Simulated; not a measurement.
An input:

Input:
```yaml
crystal:
  lattice:
    - [0.0, 2.7007739528, 2.7007739528]
    - [2.7007739528, 0.0, 2.7007739528]
    - [2.7007739528, 2.7007739528, 0.0]
  atoms:
    - { symbol: Si, position: [0.25, 0.25, 0.25] }
    - { symbol: Si, position: [0.0, 0.0, 0.0] }
kpoints:
  mp_grid: { grid: [9, 9, 9] }
basis: { xc_grid: 2 }
hamiltonian:
  xc: lda
  pseudopotentials: { paw: { folder: ./paw }, kind: paw }
scf:
  occupations: { method: gaussian, width: 0.01 }
relax:
  f_tol: 0.002
  max_steps: 60
  cell: { stress_tol: 0.015 }
output: { eigenvalues: true }
```

Question: How many symmetry operations and irreducible k-points will the run report?

Answer: 48 operations, 35 of 729 k-points.

Question: With a cutoff of 420 eV, how many plane waves at Γ?

Answer: 749.

It took about 4 core-seconds (a rough figure) on shared server cores.

Space group Fd-3m (diamond). The LDA relaxation kept the symmetry of its start.

Potentials: the earlier of the program's two PAW sets. The files were generated under PBE; for other functionals the program regenerates the frozen cores, and for LDA and PBEsol the local potential too.

The program is a plane-wave DFT code.
